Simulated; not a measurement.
A starting guess for CoPdO$_{2}$:

```
CELL_PARAMETERS angstrom
      1.52652     0.88134     5.75601
     -1.52652     0.88134     5.75601
      0.00000    -1.76267     5.75601
ATOMIC_POSITIONS crystal
  Pd 0.00000 0.00000 0.00000
  Co 0.50000 0.50000 0.50000
  O  0.10660 0.10660 0.10660
  O  0.89340 0.89340 0.89340
```
Starting moments (μB, in the order of the atoms Pd Co O O): 0.0 3.0 0.0 0.0.

### Question
What pressure and largest force component does plane-wave PAW PBE find here?

### Answer
-5.6 GPa and 4.31 eV/Å.

### Question
Cell and atoms are relaxed under the start's symmetry. What changes?

### Answer
The volume shrinks by 9.2 % and the energy changes by -243 meV/atom; space group R-3m. Structure at the end of this first relaxation, on a coarse k-mesh:
```
CELL_PARAMETERS angstrom
      1.43084     0.82610     5.95073
     -1.43084     0.82610     5.95073
      0.00000    -1.65220     5.95073
ATOMIC_POSITIONS crystal
  Pd 0.00000 0.00000 0.00000
  Co 0.50000 0.50000 0.50000
  O  0.11282 0.11282 0.11282
  O  0.88718 0.88718 0.88718
```

The cell was relaxed with PBE under the symmetry of its start. The workflow began spin-polarised and lost its moments. No Hubbard U is applied.

Potentials: the later of the program's two PAW sets.
